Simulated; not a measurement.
A scan (energy against volume; even scaling of the relaxed cell, symmetry kept) gave these values. Computed with PBEsol (plane waves to 420 eV, PAW, scalar-relativistic).

- Bulk modulus at fixed cell shape B₀ (third-order Birch-Murnaghan fit): 34.0 GPa
- Pressure derivative B₀′ (fit): 5.7
- Equilibrium volume of the fit: 24.33 Å³/atom

Of these crystals, all scanned alike, which one is it?
A) Re₂C (space group P6_3/mmc)
B) SiO₂ (space group I4/mmm)
C) GaAs (space group P4/mmm)
D) Ga₂Se₃ (space group Cc)

D, Ga₂Se₃ (space group Cc). The others have, for the bulk modulus at fixed cell shape: Re2C 430 GPa, SiO2 132 GPa, GaAs 74.5 GPa

All were relaxed with their symmetry unable to fall. Re2C is run without spin polarisation. Spin-orbit coupling is left out. The relaxation of GaAs began in Pmm2 and ended in this group. This structure of GaAs comes from the Materials Project and wasn't matched to a measured cell, so whether it has been observed is unchecked; the measured ambient cells at hand have space group No. 216. This structure of Re2C comes from the Materials Project and wasn't matched to a measured cell, so whether it has been observed is unchecked. This structure of SiO2 comes from the Materials Project and wasn't matched to a measured cell, so whether it has been observed is unchecked; the measured ambient cells at hand have space group No. 92 or 136 or 152 or 180. With the shape held, the modulus is that of even scaling; a crystal free to change shape is softer.

(Under strain, the slope of the energy per volume gives the stress and its curvature an elastic modulus.)
